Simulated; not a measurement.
La3In (Cu3Au type, Pm-3m), a = b = c = 5.078 Å, α = β = γ = 90.00°.

Relaxed with PBE.

Q: Tabulate the valence density and the electron localisation function along the shortest La–La contact (3.59 Å), PBE (plane waves, PAW).

A: 

```csv
distance from La (Å),density (e/Å³),ELF
0.36,1.50,0.24
0.54,1.67,0.66
0.72,1.54,0.82
0.90,1.09,0.82
1.08,0.61,0.69
1.26,0.31,0.39
1.44,0.17,0.18
1.62,0.12,0.12
1.80,0.11,0.11
1.97,0.12,0.12
2.15,0.17,0.18
2.33,0.31,0.39
2.51,0.61,0.69
2.69,1.09,0.82
2.87,1.54,0.82
3.05,1.67,0.66
3.23,1.50,0.24
```

The density is the valence pseudo-density with augmentation charge, so density and ELF within about 1 Å of a nucleus are not all-electron values.

The first step of the workflow began from a Materials Project structure, measured or hypothetical; the Crystallography Open Database files this formula in space group No. 221, but the cells were not matched. Its standing as an ambient phase is unchecked. The cell was relaxed with PBE under the symmetry of its start; of distortions, only those at the zone centre were tested. Scalar-relativistic: spin–orbit coupling is off unless named, which matters more the heavier the elements.

Potentials: the later of the program's two PAW sets.
